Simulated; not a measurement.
NaInSe2 in space group R-3m (No. 166; Na on 3b, Se on 6c, In on 3a) under volume change, DFT-PBE with PAW potentials, shape and atoms relaxed at each volume.

```csv
V (Å³/atom),E − E(relaxed) (meV/atom),P (GPa),gap on the k-mesh (eV)
22.669,28.0,4.41,1.04
23.416,___,___,___
24.163,2.7,1.22,1.04
24.911,0.0,0.00,0.98
25.658,2.5,-1.03,0.88
26.405,9.4,-1.91,0.79
27.153,___,___,___
```

Task: What belongs in the gaps?

Result: 
- 27.153, E − E(relaxed) (meV/atom): 20.0
- 27.153, P (GPa): -2.65
- 27.153, gap on the k-mesh (eV): 0.70
- 23.416, E − E(relaxed) (meV/atom): 11.7
- 23.416, P (GPa): 2.66
- 23.416, gap on the k-mesh (eV): 1.04

Task: What does a third-order Birch–Murnaghan fit give for V₀, B₀ and B′?

Result: V₀ = 24.91 Å³/atom, B₀ = 37.5 GPa, B′ = 4.7.

Task: How does the gap respond to pressure near equilibrium?

Result: Not with one slope. On expansion the gap falls steadily, from 0.98 eV at zero pressure to 0.88 eV at -1.03 GPa and 0.79 eV at -1.91 GPa. Under compression it rises to 1.04 eV at 1.22 GPa and then stays level, with 1.04 eV again at 4.41 GPa. A single linear coefficient across equilibrium would hide this bend (all for the gap sampled on this mesh).

The workflow started from an entry of the Crystallography Open Database (COD). Its standing as an ambient phase is unchecked. The cell was relaxed with PBE under the symmetry of its start; its stability against distortions is not shown here. Scalar-relativistic: spin–orbit coupling is off unless named, which matters more the heavier the elements.

Potentials: the later of the program's two PAW sets.
